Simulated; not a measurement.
Molecular dynamics on a 2×2×1 supercell (16 atoms) of Cd2TeS (ordering on wurtzite), relaxed with r2SCAN. Forces come from r2SCAN: a Nosé-Hoover thermostat at fixed volume, 800 K, steps of 1 fs. Computed, non-magnetic; the trajectory is short and the cell small, so nothing here is a converged average. The structure comes from a prototype and may be hypothetical.

```yaml
crystal:
  lattice:
    - [8.7897059791, 0.0, 0.0]
    - [-4.3948529895, 7.6121086697, 0.0]
    - [0.0, 0.0, 7.2034489373]
  atoms:
    - { symbol: S, position: [0.3333333333, 0.1666666667, 0.0043890248] }
    - { symbol: Te, position: [0.1666666667, 0.3333333333, 0.4941515603] }
    - { symbol: Cd, position: [0.3333333333, 0.1666666667, 0.651648672] }
    - { symbol: Cd, position: [0.1666666667, 0.3333333333, 0.0998107428] }
    - { symbol: S, position: [0.3333333333, 0.6666666667, 0.0043890248] }
    - { symbol: Te, position: [0.1666666667, 0.8333333333, 0.4941515603] }
    - { symbol: Cd, position: [0.3333333333, 0.6666666667, 0.651648672] }
    - { symbol: Cd, position: [0.1666666667, 0.8333333333, 0.0998107428] }
    - { symbol: S, position: [0.8333333333, 0.1666666667, 0.0043890248] }
    - { symbol: Te, position: [0.6666666667, 0.3333333333, 0.4941515603] }
    - { symbol: Cd, position: [0.8333333333, 0.1666666667, 0.651648672] }
    - { symbol: Cd, position: [0.6666666667, 0.3333333333, 0.0998107428] }
    - { symbol: S, position: [0.8333333333, 0.6666666667, 0.0043890248] }
    - { symbol: Te, position: [0.6666666667, 0.8333333333, 0.4941515603] }
    - { symbol: Cd, position: [0.8333333333, 0.6666666667, 0.651648672] }
    - { symbol: Cd, position: [0.6666666667, 0.8333333333, 0.0998107428] }
kpoints:
  mp_grid: { grid: [3, 3, 2] }
hamiltonian:
  xc: r2scan
scf:
  occupations: { method: fermi_dirac, width: 0.069 }
md:
  ensemble: nvt_nose_hoover
  temperature: 800
  timestep: 1.0
  n_steps: 20
  initial_velocities: maxwell_boltzmann
  seed: 2477
```

Command: `dft run input.yaml --threads 4 --pin off --max-ram 3686MiB --backend cpu --events-out ev --progress --plain --runs-dir out`. It ended after 7.7 min on 4 threads of Arm Neoverse N1, on a shared host, load about 0.9 per core; peak host memory 3.2 GiB.

```tsv
step	t (fs)	T (K)	free energy F from step 0 (meV/atom)	kinetic energy (meV/atom)	largest force (eV/Å)
0	0	800	0.0	96.9	0.01
1	1	799	0.1	96.9	0.07
2	2	797	0.4	96.6	0.14
3	3	793	0.9	96.1	0.21
4	4	787	1.5	95.4	0.28
5	5	780	2.4	94.6	0.35
6	6	772	3.4	93.5	0.42
7	7	762	4.6	92.3	0.48
```

The temperature goes from 800 K to 762 K in 7 fs. By the last step the atoms have moved 0.04 Å in the root mean square, the drift of the whole cell taken out, 0.07 Å at most. The job's limit cut the run after 7 of 20 steps.

Positions (Å) and forces (eV/Å) at step 7:
```
S    2.264   1.238   0.034    -0.438   0.197  -0.036
Te   0.006   2.565   3.552     0.046  -0.286  -0.067
Cd   2.189   1.270   4.704     0.078  -0.050  -0.108
Cd  -0.017   2.529   0.702     0.156   0.108  -0.004
S    0.000   5.136   0.066    -0.040  -0.397  -0.259
Te  -2.199   6.339   3.546    -0.020   0.050   0.130
Cd  -0.010   5.044   4.694     0.085   0.363   0.167
Cd  -2.200   6.365   0.719    -0.134  -0.199  -0.008
S    6.604   1.249   0.034     0.011   0.174   0.079
Te   4.406   2.535   3.552    -0.037  -0.175   0.074
Cd   6.611   1.308   4.724    -0.038  -0.250  -0.226
Cd   4.379   2.520   0.738     0.168   0.099  -0.045
S    4.372   5.037   0.017     0.117   0.154   0.061
Te   2.213   6.333   3.552    -0.136   0.221   0.159
Cd   4.390   5.049   4.681     0.044   0.116   0.057
Cd   2.187   6.359   0.723     0.141  -0.125   0.024
```
